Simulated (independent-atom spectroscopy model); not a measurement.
# P₂O₅: core-loss edges

Material: P₂O₅, density 2.706 g/cm³ (from a cell in the Crystallography Open Database). Calculated core-loss signals from Born partial cross sections, each subshell integrated from its own tabulated edge; fine structure, white lines and giant resonances are missing. The tabulated P 2p energy lies about 5 eV above that of elemental phosphorus, near the values of phosphates. Listed are K, p, d and f edges from 35 to 3200 eV; where a pair is split by more than 0.35 of the window only the lower edge is given, and overlap of windows is ignored.

Conditions: 100 keV beam, collection semi-angle 50 mrad, window 50 eV.

```
edge (eV)  assignment  relative intensity  cross section (b)
      135      P L2,3               100.0              64900
      532         O K                 6.2               1610
     2146         P K               0.090               58.4
```

Task: How do the shares of the listed intensity compare with the atomic fractions?

Result: P: 94.2 % of the intensity, 28.6 % of the atoms; O: 5.8 % of the intensity, 71.4 % of the atoms. Partial cross sections fall steeply with edge energy.
